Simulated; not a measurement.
RuSe2:
```
CELL_PARAMETERS angstrom
      5.97084     0.00000     0.00000
      0.00000     5.97084     0.00000
      0.00000     0.00000     5.97084
ATOMIC_POSITIONS crystal
  Ru 0.00000 0.50000 0.50000
  Ru 0.50000 0.50000 0.00000
  Ru 0.50000 0.00000 0.50000
  Ru 0.00000 0.00000 0.00000
  Se 0.38029 0.11971 0.88029
  Se 0.61971 0.88029 0.11971
  Se 0.11971 0.88029 0.38029
  Se 0.88029 0.11971 0.61971
  Se 0.88029 0.38029 0.11971
  Se 0.11971 0.61971 0.88029
  Se 0.61971 0.61971 0.61971
  Se 0.38029 0.38029 0.38029
```

Relaxed with r²SCAN. Independent-particle spectrum: no excitons, no local fields, no scissors shift; 0.1 eV broadening; ε₁ of the summed bands alone.

Tabulate the dielectric function from r²SCAN (plane waves, PAW).



| E (eV) | ε₁ xx | ε₂ xx |
|---|---|---|
| 0.0 | 16.44 | 0.00 |
| 0.4 | 16.69 | 0.00 |
| 0.8 | 17.64 | 0.08 |
| 1.2 | 19.12 | 0.41 |
| 1.6 | 22.62 | 1.14 |
| 2.0 | 26.70 | 6.90 |
| 2.4 | 25.08 | 17.53 |
| 2.8 | 21.78 | 21.13 |
| 3.2 | 5.89 | 22.74 |
| 3.6 | 4.42 | 22.21 |
| 4.0 | 0.06 | 18.22 |
| 4.4 | -1.27 | 16.45 |
| 4.8 | -2.32 | 12.53 |
| 5.2 | -3.97 | 11.38 |
| 5.6 | -2.50 | 8.07 |
| 6.0 | -2.67 | 7.89 |
| 6.4 | -2.60 | 5.46 |
| 6.8 | -1.66 | 4.06 |
| 7.2 | 1.20 | 4.45 |
| 7.6 | 0.43 | 5.70 |
| 8.0 | 0.16 | 6.17 |
| 8.4 | -1.61 | 5.43 |
| 8.8 | -0.80 | 4.60 |
| 9.2 | 0.27 | 3.75 |
| 9.6 | 0.98 | 4.87 |
| 10.0 | -0.45 | 5.64 |
| 10.4 | -0.94 | 4.96 |
| 10.8 | -0.98 | 4.80 |
| 11.2 | -1.74 | 4.48 |
| 11.6 | -1.66 | 3.94 |
| 12.0 | -1.59 | 3.49 |

From ε at 1.4 eV (xx: 20.42 + 0.61i), find n, k, the normal reflectivity and the absorption coefficient.

n = 4.52, k = 0.067, R = 41 %, α = 2kE/ħc = 9500 cm⁻¹.

With all bands, ε∞ without local fields is 16.6.

Space group Pa-3. The first step of the workflow began from a Materials Project structure, measured or hypothetical; the Crystallography Open Database files this formula in space group No. 205, but the cells were not matched. Whether it is the stable phase at ambient conditions was not checked. The cell was relaxed with r²SCAN under the symmetry of its start; whether a distortion lowers the energy is not shown. The run is not spin-polarised. Scalar-relativistic: spin–orbit coupling is off unless named, which matters more the heavier the elements.

Potentials: the later of the program's two PAW sets.
